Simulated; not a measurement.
## A decomposition energy, worked out: Sn2As2Se

Computed with DFT PBE, scalar-relativistic, plane waves, PAW. Settings: cutoff 420 eV, Γ-centred meshes spaced at most about 0.3 Å⁻¹, and about 0.25 Å⁻¹ or finer for metals (2π included), Gaussian smearing. No spin polarisation.

The zero of energy is the elements' standard structures at the same level; no fitted shifts are applied. The references include grey tin.

All energies are static (0 K, no zero-point motion). Weakly bound directions are ill-defined at this level, which has no dispersion term (SnSe Pnma). In Sn4As3 R-3m an odd number of electrons in the primitive cell allows no gap without spin; a larger cell or a magnetic state could open one. The reference forms of As and Se are held partly by dispersion forces, which this level lacks.

A trial structure of Sn2As2Se (reached from: random cell; relaxed: space group Cmmm (No. 65), a = 5.684 Å, b = 11.280 Å, c = 5.007 Å) has a formation energy of 0.352 eV/atom. At its composition the lowest mixture among the elements and 10 reference phases computed alike (others may be missing) consists of these:

```tsv
phase	source	ΔE_f (eV/atom)
As (solid)	element	-0.001
Sn4As3 (R-3m)	COD	-0.074
SnSe (Pnma)	Materials Project	-0.438
```

The lowest database cell of As (-0.001) lies slightly below the reference, hence the non-zero entry.

**Question.** Write the balanced decomposition and find its energy per atom, per formula unit and per mole of formula units.

**Answer.** Balancing Sn, As and Se gives 4 Sn2As2Se → 5 As + Sn4As3 + 4 SnSe. The left side holds 20 atoms, and the products take 5/20 (As), 7/20 (Sn4As3) and 8/20 (SnSe) of them. The mixture therefore lies at 5/20 × (-0.001) + 7/20 × (-0.074) + 8/20 × (-0.438) = -0.201 eV/atom. The reaction energy is -0.201 − (0.352) = -0.553 eV/atom. Times 5 atoms that is -2.765 eV per Sn2As2Se, and times 96.485 it is -267 kJ per mole of Sn2As2Se. Decomposition is downhill, so the trial structure is unstable against this mixture.
